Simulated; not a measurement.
# Relaxing RaIr3 (TiAl3-type structure)

Level of theory: DFT, PBEsol, scalar-relativistic, no spin polarisation; plane waves to 600 eV with PAW datasets, 10×10×10 k-mesh, Gaussian smearing of 0.05 eV; PAW files: the program's generated set soft_2.

This is a trial structure made by placing the elements on a prototype's sites, so it needn't be the stable form.

The first cell:

```cif
data_structure
_symmetry_space_group_name_H-M 'P 1'
_symmetry_Int_Tables_number 1
_cell_length_a 6.0855
_cell_length_b 6.0855
_cell_length_c 6.0855
_cell_angle_alpha 135.455
_cell_angle_beta 135.455
_cell_angle_gamma 64.823
_cell_volume 109.32
loop_
_atom_site_label
_atom_site_type_symbol
_atom_site_fract_x
_atom_site_fract_y
_atom_site_fract_z
_atom_site_occupancy
Ra1 Ra 0.00000 0.00000 0.00000 1
Ir1 Ir 0.50000 0.50000 0.00000 1
Ir2 Ir 0.75000 0.25000 0.50000 1
Ir3 Ir 0.25000 0.75000 0.50000 1
```

The steps in volume:

```tsv
run	level	k-mesh	kind	V (Å³/atom)	P (GPa)	E − E(final) (meV/atom)	gap on the mesh (eV)
1	PBEsol	6×6×6	fixed cell	27.33	-21.3	–	metal
2	PBEsol	6×6×6	shape and atoms relaxed, volume fixed	27.33	-21.9	–	metal
3	PBEsol	6×6×6	shape and atoms relaxed, volume fixed	25.96	-21.8	–	metal
4	PBEsol	6×6×6	shape and atoms relaxed, volume fixed	24.67	-21.3	–	metal
5	PBEsol	6×6×6	shape and atoms relaxed, volume fixed	23.43	-20.1	–	metal
6	PBEsol	10×10×10	shape and atoms relaxed, volume fixed	23.43	-20.1	0.0	metal
```

At this volume the pressure is -20.1 GPa, so the search was stopped short, and this level's equilibrium lies at a smaller volume.

The final structure (symmetry read at 0.01 Å). The structure is tetragonal, space group I4/mmm (No. 139). Conventional cell: a = 4.614 Å, b = 4.614 Å, c = 8.806 Å, α = 90.00°, β = 90.00°, γ = 90.00°. Ra (site symmetry 4/mmm) is surrounded by 12 Ir at 3.19 to 3.26 Å. Ir (site symmetry 4/mmm) is surrounded by 8 Ir at 3.19 Å and 4 Ra at 3.26 Å. Around Ir (site symmetry -4m2) lie 4 Ra at 3.19 Å and 8 Ir at 3.19 to 3.26 Å. (Neighbours are counted to 15 % beyond the shortest distance.)

- At the final geometry the gap, band path included, is zero (metallic).
- The runs in the table took roughly 11 core-minutes.

**Why it comes out so.**

The calculation's cell holds 71 valence electrons, an odd number. Without magnetic order each band takes two, so one stays part-filled and the crystal must be a metal. (Only strong correlation, outside this picture, could make a Mott insulator of it.)

Spin–orbit coupling, which matters for such heavy elements, is left out.
